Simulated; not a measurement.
Cs:
```
Cs
1.0
    0.00000     3.64701     3.64701
    3.64701     0.00000     3.64701
    3.64701     3.64701     0.00000
Cs
1
Direct
  0.00000   0.00000   0.00000
```

Relaxed with LDA. Special points in fractions of this cell's reciprocal vectors: Γ (0.000, 0.000, 0.000); X (0.500, 0.000, 0.500); U (0.625, 0.250, 0.625); K (0.375, 0.375, 0.750); L (0.500, 0.500, 0.500); W (0.500, 0.250, 0.750).

Problem. List the band energies nearest the Fermi level at these points for plane-wave PAW LDA.

Solution. In eV from the Fermi level; about four levels below and three above (degenerate sets whole), none deeper than 8.9 eV; points with the same levels are listed once.

```csv
k,below,above
Γ,-1.85,2.51 2.51 2.51
X,–,0.16 0.93 1.79
U,–,0.59 0.94 1.54
L,-0.11,1.04 2.35 2.35
W,–,0.74 1.31 1.31
```

Space group Fm-3m (fcc (Cu type)). The workflow started from a Materials Project entry (that database holds measured and hypothetical structures alike); the Crystallography Open Database files this formula in space group No. 225, but the cells were not matched. It is not the phase usual at ambient conditions (space group No. 229). Symmetry was held in the LDA relaxation; its stability against distortions is not shown here. Spin–orbit coupling is left out wherever it is not named.

Potentials: the earlier of the program's two PAW sets. The files were generated under PBE; for other functionals the program regenerates the frozen cores, and for LDA and PBEsol the local potential too.
